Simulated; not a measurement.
ScCuS2:
```xyz
4
Lattice="3.7538 0.0000 0.0000 -1.8769 3.2509 0.0000 0.0000 0.0000 6.0174" Properties=species:S:1:pos:R:3 pbc="T T T"
S      0.0000     2.1672     4.6875
S      1.8769     1.0836     1.5710
Cu     0.0000     2.1672     2.4079
Sc     0.0000     0.0000     0.0154
```

Relaxed with PBE. Special points in fractions of this cell's reciprocal vectors: Γ (0.000, 0.000, 0.000); M (0.500, 0.000, 0.000); K (0.333, 0.333, 0.000); A (0.000, 0.000, 0.500); L (0.500, 0.000, 0.500); H (0.333, 0.333, 0.500).

Question: List the band energies nearest the valence-band maximum at these points for PBE (plane waves, PAW).

Answer: In eV from the valence-band maximum; about four levels below and three above (degenerate sets whole), none deeper than 8.9 eV; points with the same levels are listed once.

```json
[
 {"k": "Γ", "below": "-2.07 -2.07 -0.16 0.00 0.00", "above": "1.50 1.50 1.61"},
 {"k": "M", "below": "-2.01 -1.99 -1.77 -1.29", "above": "1.16 2.52 2.62"},
 {"k": "K", "below": "-2.06 -1.91 -1.51 -1.25", "above": "1.88 2.29 2.50"},
 {"k": "A", "below": "-1.78 -1.78 -1.24 -0.47 -0.47", "above": "1.45 1.45 1.76"},
 {"k": "L", "below": "-2.13 -1.87 -0.94 -0.87", "above": "0.88 2.48 2.60"},
 {"k": "H", "below": "-2.13 -1.57 -1.38 -1.34", "above": "1.88 1.95 2.27"}
]
```

Space group P3m1. The workflow started from an entry of the Crystallography Open Database (COD). Its standing as an ambient phase is unchecked. The PBE relaxation kept the symmetry of its start; its stability against distortions is not shown here. No spin polarisation was allowed.

Potentials: the later of the program's two PAW sets.
